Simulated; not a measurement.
input.yaml:

```yaml
crystal:
  lattice:
    - [4.3861968222, 0.0, 0.0]
    - [-2.1930984111, 3.798557874, 0.0]
    - [0.0, 0.0, 4.0169588124]
  atoms:
    - { symbol: Ac, position: [0.0, 0.0, 0.0] }
    - { symbol: As, position: [0.6666666667, 0.3333333333, 0.5] }
basis:
  ecutwfc: 600
  ecutrho_ratio: 5
kpoints:
  mp_grid: { grid: [10, 10, 8] }
hamiltonian:
  xc: lda
scf:
  occupations: { method: gaussian, width: 0.05 }
output:
  forces: true
  stress: true
  eigenvalues: true
  populations: true
  hubbard: { sites: [{ species: Ac, l: f }] }
```

Launched as:
```sh
dft run input.yaml --threads 2 --pin off --max-ram 3072MiB --backend cpu --events-out ev --progress --plain --runs-dir out
```

This is a trial structure made by placing the elements on a prototype's sites, so it needn't be the stable form.

Problem. About how long does the run take on 2 threads of Intel(R) Xeon(R) Platinum 8488C (Sapphire Rapids) (shared host), and how much memory does it need?

Solution. About 7.9 s, with a peak of 0.56 GiB.

The output:

```
Pseudopotentials: kind: paw
Pseudopotential: Ac, paw, valence charge 21, recommended cutoff 590 eV (normal), Ac.paw
Pseudopotential: As, paw, valence charge 15, recommended cutoff 420 eV (normal), As.paw
Crystal: 2 atoms, lattice volume = 66.927 Å³
Basis set: ecut = 600 eV, 2243 PW (Γ)
Bands: 22, of which v1, the nominal top of the filled ones, is band 18 counted from 1 (17 counted from 0)
Symmetry: 12 space group operations
Space group: P-6m2 (ITA 187), of the structure as read, at distance tolerance 4.1e-5 Å
k-points: 70 of 800 (time reversal used)
Initial density: superposition of atomic densities (chi_scale 0.1, normalization cell, long waves kept (reshape's long-wave potential 0.00 eV rms))
Initial wavefunctions: pseudopotential atomic-orbital guess
Functional: x = slater, c = lda
```

```
SCF iter   1: F=—  HF=-20453.084457 eV  |F-HF|=—  |Δ(HF+E_count)|=         —  Δρ=4.38e-2  dr2=2.11e0
SCF iter   2: F=—  HF=-20452.415730 eV  |F-HF|=—  |Δ(HF+E_count)|=   6.69e-1  Δρ=2.02e-2  dr2=3.35e-1
SCF iter   3: F=—  HF=-20452.280568 eV  |F-HF|=—  |Δ(HF+E_count)|=   1.35e-1  Δρ=8.71e-3  dr2=6.06e-2
SCF iter   4: F=—  HF=-20452.260928 eV  |F-HF|=—  |Δ(HF+E_count)|=   1.96e-2  Δρ=1.76e-3  dr2=3.92e-3
SCF iter   5: F=—  HF=-20452.260551 eV  |F-HF|=—  |Δ(HF+E_count)|=   3.77e-4  Δρ=7.36e-4  dr2=3.98e-4
SCF iter   6: F=—  HF=-20452.260645 eV  |F-HF|=—  |Δ(HF+E_count)|=   9.37e-5  Δρ=9.88e-5  dr2=6.62e-6
SCF iter   7: F=—  HF=-20452.260648 eV  |F-HF|=—  |Δ(HF+E_count)|=   3.20e-6  Δρ=2.31e-5  dr2=3.39e-7
SCF iter   8: F=-20452.260648 eV  HF=-20452.260648 eV  |F-HF|=1.71e-9  |Δ(HF+E_count)|=   1.50e-7  Δρ=2.85e-6  dr2=5.16e-9
```

```
SCF 1 converged in 8 iterations: F = -20452.260648 eV  dr2 = 5.16e-9
SCF converged after 8 iterations
Free energy (F): -20452.260648 eV
E sigma→0 (E₀):  -20452.260588 eV
Entropy (-TS):   -0.000120 eV (-0.060 meV/atom)
Fermi energy:    10.941702 eV
--- Forces (eV/Å), atoms counted from 1 ---
  atom   1  Ac     0.00000000     0.00000000     0.00000000
  atom   2  As     0.00000000     0.00000000     0.00000000
--- Stress (GPa, compression-positive) ---
       -3.334029       0.000000       0.000000
        0.000000      -3.334029       0.000000
        0.000000       0.000000      -3.893292
  P = ⅓ Tr σ = -3.5205 GPa (-35.205 kbar)
--- Löwdin populations: 2 sites ---
  site symbol       q [e]
     0     Ac     20.7499
     1     As     15.2280
--- Occupation matrices: 1 shell (Löwdin-built; ε = 2.00e-2, provisional) ---
  Ac0 f_5F -      Tr n = 0.2160  λ = 0.019 0.025 0.025 0.031 0.031 0.042 0.042
```

In short (LDA): pressure -3.5 GPa, gap on the mesh 0.10 eV (close to the smearing width).

Absolute energies hang on the potentials; compare differences alone.

No spin–orbit coupling, a notable omission for heavy elements. For this crystal a k-mesh can miss a band edge (under PBE at the relaxed cell a band path gives a smaller gap than its mesh does), so gaps on the mesh are upper bounds.
